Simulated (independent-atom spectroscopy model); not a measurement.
Simulated: angle-resolved photoelectron peak ratio of a uniform film on a substrate, with effective attenuation lengths from TPP-2M inelastic mean free paths (nominal band gaps) corrected for elastic scattering by the single-scattering albedo, Dirac-Hartree-Slater cross sections, magic-angle geometry in the dipole approximation. Angles are from the surface normal. Film In (7.27 g/cm³) on SiO₂ (2.2 g/cm³), photon energy 1486.7 eV, peaks In 3d5/2 (film) and O 1s (substrate).

Attenuation lengths: 1.95 nm for the film peak in the film, 1.81 nm for the substrate peak in the film and 2.59 nm in the substrate.

Question: The model is R = R∞·[1 − exp(−d/(L_f cos θ))]/exp(−d/(L_s cos θ)), with L_f and L_s the lengths of the film and substrate peaks in the film, and R∞ = 2.925 the ratio of the two bulk signals. How thick is the film?

| emission angle (°) | film/substrate ratio |
| --- | --- |
| 0 | 2.31 |
| 10 | 2.36 |
| 20 | 2.52 |
| 30 | 2.82 |
| 40 | 3.36 |
| 45 | 3.79 |
| 50 | 4.39 |
| 55 | 5.27 |

Answer: d = 1.1 nm. At normal emission 1 − exp(−d/L_f) = 0.431 and exp(−d/L_s) = 0.545, which gives R ≈ 2.31.
